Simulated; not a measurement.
Molecular dynamics on a 2×2×1 supercell (12 atoms) of Tl2S (P-3m1), relaxed with r2SCAN+rVV10. Forces come from r2SCAN: Langevin thermostat and barostat (NPT), 1700 K, steps of 1 fs. Spin polarisation is off, nuclei are classical, and the run is far too short for thermal averages.

```yaml
crystal:
  lattice:
    - [8.3398789207, 1.0e-10, 0.0]
    - [-4.1699394604, 7.2225470098, 0.0]
    - [0.0, 0.0, 5.9581804604]
  atoms:
    - { symbol: Tl, position: [0.1666666667, 0.3333333333, 0.7247195904] }
    - { symbol: Tl, position: [0.3333333333, 0.1666666667, 0.2752804096] }
    - { symbol: S, position: [0.0, 0.0, 0.0] }
    - { symbol: Tl, position: [0.1666666667, 0.8333333333, 0.7247195904] }
    - { symbol: Tl, position: [0.3333333333, 0.6666666667, 0.2752804096] }
    - { symbol: S, position: [0.0, 0.5, 0.0] }
    - { symbol: Tl, position: [0.6666666667, 0.3333333333, 0.7247195904] }
    - { symbol: Tl, position: [0.8333333333, 0.1666666667, 0.2752804096] }
    - { symbol: S, position: [0.5, 0.0, 0.0] }
    - { symbol: Tl, position: [0.6666666667, 0.8333333333, 0.7247195904] }
    - { symbol: Tl, position: [0.8333333333, 0.6666666667, 0.2752804096] }
    - { symbol: S, position: [0.5, 0.5, 0.0] }
kpoints:
  mp_grid: { grid: [3, 3, 2] }
hamiltonian:
  xc: r2scan
scf:
  occupations: { method: fermi_dirac, width: 0.146 }
md:
  ensemble: npt_langevin
  temperature: 1700
  timestep: 1.0
  n_steps: 30
  initial_velocities: maxwell_boltzmann
  seed: 8981
```

Command: `dft run input.yaml --threads 4 --pin off --max-ram 3686MiB --backend cpu --events-out ev --progress --plain --runs-dir out`. It ended after 7.6 min on 4 threads of Arm Neoverse V1, with other jobs on the host, load about 0.9 per core; peak host memory 1.8 GiB.

```
step  t (fs)  T (K)  free energy F from step 0 (meV/atom)  kinetic energy (meV/atom)  pressure (GPa)  volume (Å³/atom)  largest force (eV/Å)
   0       0   1558                                   0.0                      201.4            1.57             29.91                  0.02
   1       1   1486                                   0.1                      192.0            1.51             29.91                  0.06
   2       2   1424                                   0.2                      184.1            1.44             29.93                  0.12
   3       3   1322                                   0.5                      170.9            1.34             29.96                  0.18
   4       4   1367                                   1.0                      176.7            1.32             29.99                  0.23
   5       5   1228                                   1.6                      158.7            1.23             30.00                  0.28
   6       6   1203                                   2.4                      155.5            1.19             30.02                  0.32
   7       7   1146                                   3.2                      148.1            1.13             30.04                  0.36
   8       8   1137                                   4.2                      147.0            1.10             30.06                  0.41
   9       9   1197                                   5.3                      154.8            1.10             30.08                  0.45
  10      10   1309                                   6.5                      169.3            1.11             30.11                  0.49
  11      11   1305                                   7.9                      168.7            1.08             30.13                  0.53
  12      12   1266                                   9.3                      163.7            1.02             30.16                  0.57
  13      13   1210                                  10.9                      156.4            0.96             30.19                  0.61
  14      14   1148                                  12.5                      148.4            0.90             30.22                  0.65
  15      15   1030                                  14.1                      133.2            0.82             30.24                  0.68
  16      16    954                                  15.6                      123.3            0.76             30.27                  0.71
  17      17    895                                  17.1                      115.7            0.69             30.31                  0.74
  18      18    937                                  18.5                      121.1            0.67             30.35                  0.77
  19      19    969                                  20.0                      125.3            0.64             30.40                  0.79
  20      20   1060                                  21.6                      137.0            0.64             30.45                  0.82
  21      21   1147                                  23.2                      148.3            0.64             30.49                  0.84
  22      22   1234                                  24.9                      159.4            0.65             30.53                  0.86
  23      23   1123                                  26.7                      145.2            0.57             30.56                  0.88
  24      24   1103                                  28.5                      142.5            0.53             30.60                  0.90
  25      25   1068                                  30.3                      138.1            0.48             30.63                  0.92
```

The temperature starts at 1558 K, is lowest at step 17 (895 K, 17 fs) and ends at 1068 K. The thermostat hasn't had time to restore it. The job's limit cut the run after 25 of 30 steps.

Positions (Å) and forces (eV/Å) at step 25:
```
cell (Å): 8.407 0.000 0.000; -4.203 7.281 0.000; 0.000 0.000 6.006
Tl   0.031   2.473   4.302     0.070  -0.355  -0.251
Tl   2.126   1.258   1.769    -0.138  -0.248   0.009
S    0.030  -0.021  -0.035    -0.209  -0.243  -0.031
Tl  -2.076   6.141   4.330    -0.044  -0.071   0.143
Tl  -0.048   4.713   1.677     0.016   0.119  -0.387
S   -2.010   3.443  -0.170    -0.389   0.501   0.652
Tl   4.216   2.455   4.284    -0.067  -0.180   0.122
Tl   6.286   1.205   1.594     0.045  -0.102  -0.046
S    4.034   0.081   0.038     0.496  -0.361  -0.279
Tl   2.092   6.063   4.339    -0.044   0.034   0.422
Tl   4.220   4.815   1.684     0.024   0.033  -0.502
S    2.051   3.341  -0.022     0.240   0.874   0.147
```
